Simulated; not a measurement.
Consider the following.

BAs:
```yaml
crystal:
  lattice:
    - [3.35833, 0.00000, 0.00000]
    - [-1.67916, 2.90840, 0.00000]
    - [0.00000, 0.00000, 5.55618]
  atoms:
    - { symbol: B, position: [0.66667, 0.33333, 0.99980] }
    - { symbol: B, position: [0.33333, 0.66667, 0.49980] }
    - { symbol: As, position: [0.66667, 0.33333, 0.62540] }
    - { symbol: As, position: [0.33333, 0.66667, 0.12540] }
```

This is the HSE06-relaxed structure.

All from plane-wave PAW HSE06, unless another level is named. Estimate the Bader charges.

B +0.19, As -0.19 e.

Space group P6_3mc (wurtzite). The cell is a constructed one: a structure type filled with these elements; the Crystallography Open Database copy checked does not list it. It is not the phase usual at ambient conditions (space group No. 216). The cell was relaxed with HSE06 under the symmetry of its start; whether a distortion lowers the energy is not shown.

Potentials: the later of the program's two PAW sets.
